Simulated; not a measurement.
Two-dimensional Ti2F2N, first-principles data

Ti2F2N:
```
CELL_PARAMETERS angstrom
      3.06112     0.00000     0.00000
     -1.53056     2.65101     0.00000
      0.00000     0.00000    36.00000
ATOMIC_POSITIONS crystal
  F  0.33333 0.66667 0.43575
  Ti 0.66667 0.33333 0.47041
  N  0.00000 0.00000 0.50000
  Ti 0.33333 0.66667 0.52959
  F  0.66667 0.33333 0.56425
```
Free-standing layer in the xy plane with vacuum along z and no interaction between images.

Method: PBE (plane waves, PAW). Lattice and atoms are relaxed at this level; other levels are named.

**Structure**

| Quantity | Result |
|---|---|
| In-plane lattice | a = 3.061 Å |
| Distance between the outermost nuclei | 4.63 Å |

**Electronic structure**

| Item | Value |
|---|---|
| Electronic character | metallic |
| Work function | 4.46 eV |

**Phonons**

| Item | Result |
|---|---|
| Highest zone-centre frequency | 658 cm^-1 |
| Dynamical stability at Γ | no clearly imaginary mode |

Space group P-3m1 (M2XT2 MXene (fcc sites)-type). The layer was typed in or built on a layer type; whether it exists free-standing was not checked. The PBE relaxation kept the symmetry of its start. The workflow began spin-polarised and lost its moments. The compound may be a true metal, but semilocal functionals without U, or a wrong spin order, can also close a gap. As this level gives no gap, phonon frequencies hold no LO–TO term and depend on the k-mesh and smearing (Fermi–Dirac, 0.1 eV here).

Potentials: the later of the program's two PAW sets.
